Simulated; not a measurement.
AgSnCl₂ and its competing phases

Method: DFT PBE, scalar-relativistic, plane waves, PAW. All cells share a 420 eV cutoff and Γ-centred k meshes spaced at most about 0.3 Å⁻¹ (about 0.25 or finer for metals, 2π included). No spin polarisation.

The zero of energy is the elements' standard structures at the same level (Cl₂ as a molecule); no fitted shifts are applied. The references include grey tin.

All energies are static (0 K, no zero-point motion). Weakly bound directions are ill-defined at this level, which has no dispersion term (SnCl2 Pnma). In AgSnCl2 P-3m1 an odd number of electrons in the primitive cell allows no gap without spin; a larger cell or a magnetic state could open one. A magnetic state wasn't ruled out in cells without spin, among them AgSnCl2 P-3m1.

The competitors are the elements and 6 reference phases of this chemical system (from databases or known types: Ag2Cl3, Ag3Sn, AgCl, AgSn3, SnCl2, SnCl4), relaxed at the same level; other known phases may be missing.

The candidate was reached from: Ag between sheets of the CdBr2 type, stage 1.

```
Ag Sn Cl
1.0
     3.61497    0.00000    0.00000
    -1.80748    3.13066    0.00000
     0.00000    0.00000    8.43546
Ag Sn Cl
1 1 2
Direct
  0.00000 0.00000 0.50000
  0.00000 0.00000 0.00000
  0.66667 0.33333 0.28686
  0.33333 0.66667 0.71314
```

The lowest competing mixture at this composition:

```json
{"phase": "Ag", "space group": "-", "source": "element", "share of atoms": "0.2500", "ΔE_f (eV/atom)": "-0.0048"}
{"phase": "SnCl2", "space group": "Pnma (No. 62)", "source": "Materials Project", "share of atoms": "0.7500", "ΔE_f (eV/atom)": "-1.047"}
```

The lowest database cell of Ag (-0.0048) lies slightly below the reference, hence the non-zero entry.

**Question.** What are the hull's energy here, the candidate's formation energy and its margin?

**Answer.** The hull lies at -0.786 eV/atom, the weighted sum of the last column. The candidate has -0.435 eV/atom, which is 0.35 eV/atom above it. The candidate matches no cell in the subsets of the Crystallography Open Database and the Materials Project at hand. A phase this far over the hull is unlikely to be made.
